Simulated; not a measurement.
# TlBiClO2, settings compared

input.yaml:

```yaml
crystal:
  lattice:
    - [7.785279, 0.0, 0.0]
    - [0.0, 4.247439, 0.0]
    - [-1.242579, 0.0, 6.091659]
  atoms:
    - { symbol: O, position: [0.864, 0.25, 0.513] }
    - { symbol: O, position: [0.136, 0.75, 0.487] }
    - { symbol: O, position: [0.4, 0.25, 0.555] }
    - { symbol: O, position: [0.6, 0.75, 0.445] }
    - { symbol: Cl, position: [0.8182, 0.75, 0.036] }
    - { symbol: Cl, position: [0.1818, 0.25, 0.964] }
    - { symbol: Tl, position: [0.9092, 0.75, 0.6637] }
    - { symbol: Tl, position: [0.0908, 0.25, 0.3363] }
    - { symbol: Bi, position: [0.5954, 0.25, 0.3101] }
    - { symbol: Bi, position: [0.4046, 0.75, 0.6899] }
  symmetry: { tolerance: 0.0003 }
kpoints:
  mp_grid: { grid: [3, 4, 3], shift: [0, 0, 0] }
magnetization:
  spin_polarized: false
scf:
  occupations: { method: fermi_dirac }
hamiltonian:
  pseudopotentials: { kind: paw }
  xc: pbe
basis:
  ecutwfc: 420
output:
  forces: true
  stress: true
  eigenvalues: true
```

Run with:

```bash
dft run input.yaml --threads 1 --pin off --max-ram 2560MiB --backend cpu --events-out ev --progress --plain --runs-dir out
```

Origin of the cell: a known structure type with other elements, at an estimated volume, so it need not be a known compound.

The smearing width isn't typed, so it takes its default of 0.1 eV.

Output of this run (shortened):

```
Pseudopotentials: kind: paw
Pseudopotential: O, paw, valence charge 6, recommended cutoff 420 eV (normal), O.paw
Pseudopotential: Cl, paw, valence charge 7, recommended cutoff 420 eV (normal), Cl.paw
Pseudopotential: Tl, paw, valence charge 13, recommended cutoff 420 eV (normal), Tl.paw
Pseudopotential: Bi, paw, valence charge 15, recommended cutoff 420 eV (normal), Bi.paw
Functional definition: PBE
  exchange = pbe_x(kappa = kappa, mu = beta*pi^2/3)
  correlation = pbe_c(beta = beta)
Crystal: 10 atoms, lattice volume = 201.436 Å³
Basis set: ecut = 420 eV, 3921 PW (Γ), exchange–correlation on 108×60×90 points (8 copies of the dense FFT grid, shifted against one another)
Bands: 57, of which v1, the nominal top of the filled ones, is band 47 counted from 1 (46 counted from 0)
Symmetry: 4 space group operations
[… 10 lines left out …]
Initial density: superposition of atomic densities (neutral atoms: chi_scale 0, normalization atom), corrected by the library's trained network
Functional: x = pbe(κ = 0.804, μ = 0.219515), c = pbe(β = 0.066725)
SCF iter   1: F=—  HF=-52108.434798 eV  Δρ=4.53e-3  dr2=3.37e-2  defer=3
SCF iter   2: F=—  HF=-52108.430265 eV  Δρ=1.94e-3  dr2=7.92e-3  defer=8
SCF iter   3: F=—  HF=-52108.428674 eV  Δρ=7.54e-4  dr2=1.72e-3  defer=8
SCF iter   4: F=—  HF=-52108.428189 eV  Δρ=2.64e-4  dr2=1.92e-4  defer=8
SCF iter   5: F=—  HF=-52108.428150 eV  Δρ=1.22e-4  dr2=3.48e-5  defer=8
SCF iter   6: F=—  HF=-52108.428338 eV  Δρ=4.16e-5  dr2=4.66e-6  defer=8
SCF iter   7: F=—  HF=-52108.428337 eV  Δρ=1.59e-5  dr2=5.87e-7  defer=8
SCF iter   8: F=-52108.428337 eV  HF=-52108.428337 eV  Δρ=4.64e-6  dr2=6.34e-8
SCF 1 converged in 8 iterations: F = -52108.428337 eV  dr2 = 6.34e-8
SCF converged after 8 iterations
Free energy (F): -52108.428337 eV
Harris-Foulkes:  -52108.428337 eV  (|F-HF|=3.94e-8)
Internal energy: -52108.324450 eV  (E = F + TS)
E sigma→0 (E₀):  -52108.376394 eV
Entropy (-TS):   -0.103887 eV (-10.389 meV/atom)
Fermi energy:    8.965949 eV
--- Per-component energies (eV) ---
  E_band       = -297.290220
  E_kinetic    = 2300.024723
  E_local      = -7894.140097  (includes V_loc(G=0)·N_el)
  E_nonlocal   = 2015.608990
  E_hartree    = 2870.833507
  E_xc         = -1271.348312
  E_vxc        = -1190.872970  (∫ρ·V_xc dr)
  E_paw        = -43614.866325  (= ΣΔE_a)
  E_vpaw       = -1269.579178  (= ΣTr[D̂ρ^β])
  E_aug_tail   = 0.008957  (compensation charges beyond the density's cutoff)
  E_ewald      = -6514.445893
  E_smearing   = -0.103887  (= −TS)
  Σ components = -52108.428337   (vs F -52108.428337, Δ=0.00e0)
--- Forces (eV/Å), atoms counted from 1 ---
  atom   1  O     -1.609763     0.000000    -0.348194
  atom   2  O      1.609763     0.000000     0.348194
  atom   3  O      1.147140     0.000000    -0.398990
[… 2 lines left out …]
  atom   6  Cl     1.066489     0.000000    -0.900018
  atom   7  Tl    -0.131478     0.000000     0.224195
  atom   8  Tl     0.131478     0.000000    -0.224195
  atom   9  Bi     0.023196     0.000000     0.421426
  atom  10  Bi    -0.023196     0.000000    -0.421426
  max |Σ_I F_I| component: 2.50e-16 eV/Å
--- Stress (GPa, compression-positive) ---
        4.611236       0.000000      -1.863956
        0.000000       5.674683       0.000000
       -1.863956       0.000000       7.202112
  P = ⅓ Tr σ = 5.8293 GPa (58.293 kbar)
```

The same input was run again with these changes:

1. `kpoints.mp_grid.shift` [0, 0, 0] → [0.5, 0.5, 0.5]; `scf.eigensolver.kind` default → davidson
2. `kpoints.mp_grid.grid` [3, 4, 3] → [2, 3, 2]
3. `scf.eigensolver.kind` default → davidson; `scf.n_extra_bands` default → 4
4. `scf.occupations` { method: fermi_dirac } → { method: fixed }; `scf.max_iter` default → 100

```json
{"run": "base", "end": "converged", "SCF iterations": "8", "P (GPa)": "5.83", "max force component (eV/Å)": "1.610", "moment (μB)": "–", "ΔE(σ→0) (meV/atom)": "0"}
{"run": "1", "end": "converged", "SCF iterations": "9", "P (GPa)": "5.77", "max force component (eV/Å)": "1.580", "moment (μB)": "–", "ΔE(σ→0) (meV/atom)": "2.82"}
{"run": "2", "end": "converged", "SCF iterations": "8", "P (GPa)": "5.72", "max force component (eV/Å)": "1.576", "moment (μB)": "–", "ΔE(σ→0) (meV/atom)": "1.99"}
{"run": "3", "end": "converged", "SCF iterations": "8", "P (GPa)": "5.83", "max force component (eV/Å)": "1.610", "moment (μB)": "–", "ΔE(σ→0) (meV/atom)": "0.00"}
{"run": "4", "end": "converged", "SCF iterations": "9", "P (GPa)": "5.84", "max force component (eV/Å)": "1.443", "moment (μB)": "–", "ΔE(σ→0) (meV/atom)": "15.69"}
```

Energies are compared only where functional, datasets, charge and starting cell are the same.

Not properties of the system: run 2 (too coarse or loose: `kpoints.mp_grid.grid` = [2, 3, 2]), run 4 (fixed occupations whatever the gap).

Caveats of the base run: no spin, though holes on the anions or broken bonds may carry moments; no spin-orbit coupling, though heavy elements are present; the k mesh is coarse if the cell is a metal.

Time of the base run: 20 s on 1 thread of Arm Neoverse N1 (shared host), peak memory 0.5 GiB, from the program's own first density.
